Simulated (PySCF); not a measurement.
## Al2(mu-NH2)2F4, the dimer of H2N-AlF2 with two bridging NH2 groups (SMILES of its two halves, bridging bonds left out: [NH2][Al]([F])[F].[NH2][Al]([F])[F]): properties at several levels of theory

```
quantity                    value                    level  conditions
----------------------  ---------  -----------------------  ----------
highest occupied level  -11.67 eV  M06-2X/def2-TZVP, PySCF         [1]
highest occupied level   -8.34 eV     PBE/def2-TZVP, PySCF         [1]
highest occupied level  -10.04 eV    PBE0/def2-TZVP, PySCF         [1]
orbital gap              11.69 eV  M06-2X/def2-TZVP, PySCF         [1]
orbital gap               6.97 eV     PBE/def2-TZVP, PySCF         [1]
orbital gap               9.51 eV    PBE0/def2-TZVP, PySCF         [1]
```

[1] gas phase, geometry B3LYP-D3(BJ)/def2-SVP.

Each value carries the errors of the level beside it; levels differ from row to row.
